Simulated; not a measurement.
Total density of states per atom from the unnamed program at the r²SCAN+D4 level (PAW), in 0.25 eV bins, energy from the Fermi level:

(E (eV), states/eV/atom): (-7.85, 0.00); (-7.60, 0.07); (-7.35, 0.25); (-7.10, 1.02); (-6.85, 0.34); (-6.60, 0.34); (-6.35, 0.56); (-6.10, 1.57); (-5.85, 0.41); (-5.60, 0.00); (-5.35, 0.62); (-5.10, 0.26); (-4.85, 0.27); (-4.60, 0.75); (-4.35, 0.81); (-4.10, 0.43); (-3.85, 0.21); (-3.60, 0.09); (-3.35, 0.00); (-3.10, 0.00); (-2.85, 0.00); (-2.60, 0.00); (-2.35, 0.00); (-2.10, 0.00); (-1.85, 0.00); (-1.60, 0.00); (-1.35, 0.00); (-1.10, 0.00); (-0.85, 0.08); (-0.60, 0.13); (-0.35, 0.14); (-0.10, 0.24); (0.15, 0.33); (0.40, 0.23); (0.65, 0.24); (0.90, 0.30); (1.15, 0.41); (1.40, 0.34); (1.65, 0.33); (1.90, 0.33)

**Question.** Pick the material that matches.
A. TiW2C2O2, ordered double-metal MXene-type layer
B. Mo2H2NO2, M2XT2 MXene (fcc sites)-type layer
C. Sc2H2NO2, M2XT2 MXene (fcc sites)-type layer
D. Hf2NTe2, M2XT2 MXene (fcc sites)-type layer

**Answer.** C, Sc2H2NO2, M2XT2 MXene (fcc sites)-type layer

Space group P-3m1 (M2XT2 MXene (fcc sites)-type). The layer was typed in or built on a layer type; whether it exists free-standing was not checked. The cell was relaxed with r²SCAN+D4 under the symmetry of its start; whether a distortion lowers the energy is not shown. The workflow began spin-polarised and lost its moments.

Potentials: the later of the program's two PAW sets.
